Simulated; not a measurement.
NbO in space group Pm-3m (No. 221; Nb on 3c, O on 3d), DFT-PBEsol with PAW potentials, all energies at zero smearing, with the estimated change up to a 700 eV cutoff added, with one set of potentials and settings (totals compare only within such a set). Cell of 6 atoms (3 Nb, 3 O): -15173.963 eV.

```
element                            reference phase  E (eV/atom)
-------  -----------------------------------------  -----------
Nb                      Im-3m, 1 atoms in the cell   -4495.4542
O        C2/m, 4 atoms in the cell, spin-polarised    -558.3554
```

Formation energy per atom, worked out: (-15173.963 − 3×(-4495.4542) − 3×(-558.3554))/6 = -2.089 eV/atom (-202 kJ per mol of atoms), at 0 K, without zero-point energy or fitted corrections.

The workflow started from an entry of the Crystallography Open Database (COD), which files this formula under 3 space groups. Whether it is the stable phase at ambient conditions was not checked. The cell was relaxed with PBEsol under the symmetry of its start; of distortions, only those at the zone centre were tested. The run is not spin-polarised. The references are the lowest solids computed at this level, not always the standard phases (solids in place of the gases).

Potentials: the later of the program's two PAW sets.
